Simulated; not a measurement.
Input and command of a plane-wave DFT calculation:

```yaml
crystal:
  lattice:
    - [2.2762381611, 1.3141867151, 7.4029220685]
    - [-2.2762381611, 1.3141867151, 7.4029220685]
    - [0.0, -2.6283734301, 7.4029220685]
  atoms:
    - { symbol: Al, position: [0.000294, 0.000294, 0.000294] }
    - { symbol: In, position: [0.499674, 0.499674, 0.499674] }
    - { symbol: Sb, position: [0.879435, 0.879435, 0.879435] }
    - { symbol: Sb, position: [0.370597, 0.370597, 0.370597] }
basis:
  ecutwfc: 500
kpoints:
  mp_grid: { grid: [6, 6, 6] }
hamiltonian:
  xc: r2scan
scf:
  occupations: { method: gaussian, width: 0.02 }
output:
  forces: true
  stress: true
  eigenvalues: true
relax:
  adjacent_minimum: "off"
  f_tol: 0.01
  max_steps: 60
  cell: { stress_tol: 0.05 }
```

```bash
dft run input.yaml --threads 1 --pin off --max-ram 2560MiB --backend cpu --events-out ev --progress --plain --runs-dir out
```

Processor: Arm Neoverse V1, 1 thread, on a host shared with other jobs.

Q: Estimate time, memory and problem size.

A: About 2.6 min on 1 thread of Arm Neoverse V1, with other jobs on the host, peak memory 0.76 GiB. It solves 28 bands at 32 k points (the mesh reduced by symmetry) with about 3261 plane waves (on the last cell), in 36 SCF iterations over 6 ionic steps.
